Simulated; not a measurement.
The relaxed structure here is a generated cell of Mo2N: the first start was made by placing the elements on the sites of a structure type, and the end was not matched to a known phase here, so it may be hypothetical.

One stationary structure of Mo₂N. Space group Pmmn (No. 59). Calculation: r2SCAN (plane waves to 500 eV, PAW, scalar-relativistic).

```cif
data_Mo4N2
_chemical_formula_sum 'N2 Mo4'
_space_group_name_H-M_alt 'P 1'
_space_group_IT_number 1
_cell_length_a 2.88073
_cell_length_b 4.18692
_cell_length_c 5.94656
_cell_angle_alpha 90.000
_cell_angle_beta 90.000
_cell_angle_gamma 90.000
loop_
_space_group_symop_operation_xyz
  'x, y, z'
loop_
_atom_site_label
_atom_site_type_symbol
_atom_site_fract_x
_atom_site_fract_y
_atom_site_fract_z
_atom_site_occupancy
N1 N 0.00000 0.00000 0.37932 1
N2 N 0.50000 0.50000 0.62068 1
Mo1 Mo 0.50000 0.00000 0.66474 1
Mo2 Mo 0.00000 0.50000 0.33526 1
Mo3 Mo 0.50000 0.00000 0.11672 1
Mo4 Mo 0.00000 0.50000 0.88328 1
```

| Item | Result |
|---|---|
| Volume per atom | 11.95 Å³ |
| Density | 9.53 g/cm³ |
| Band gap | no gap (metallic) |
| Density of states at the Fermi level | about 0.30 states/eV/atom (0.05 eV Fermi–Dirac broadening, 13×9×7 k-mesh) |
| Shortest distances | Mo–N 2.11 Å; Mo–Mo 2.69 Å; N–N 2.88 Å |
| k-mesh | 13×9×7 |

Band energies at high-symmetry points (eV from the Fermi level; labels of this space group; no spin-orbit coupling), from −5 eV up to 1.6 eV:

```csv
point,energies
Γ,-4.78 -4.53 -3.97 -2.29 -1.74 -1.63 -1.48 -1.35 -0.69 -0.18 0.10 0.34 0.72 1.25
X,-4.91 -4.91 -4.35 -4.35 -1.96 -1.96 -0.19 -0.19 1.30 1.30
S,-3.03 -3.03 -2.59 -2.59 -2.26 -2.26 -2.01 -2.01 1.10 1.10
Y,-4.13 -4.13 -2.92 -2.92 -2.32 -2.32 -1.10 -1.10 -0.30 -0.30 1.40 1.40
Z,-4.64 -4.25 -4.24 -4.00 -3.28 -2.92 -2.64 -2.12 -1.65 -1.34 -0.98 -0.64 -0.46 -0.39 0.39
U,-4.34 -4.34 -3.46 -3.46 -2.80 -2.80 -1.65 -1.65 1.13 1.13
R,-3.58 -3.58 -2.34 -2.34 -1.75 -1.75 -1.72 -1.72 0.65 0.65 0.96 0.96
T,-4.30 -4.30 -2.51 -2.51 -2.01 -2.01 -1.10 -1.10 -1.03 -1.03 1.34 1.34
```

No spin polarisation in the result.

The run could not lose the symmetry of its start: the end is stationary, and may be a saddle point rather than a minimum.
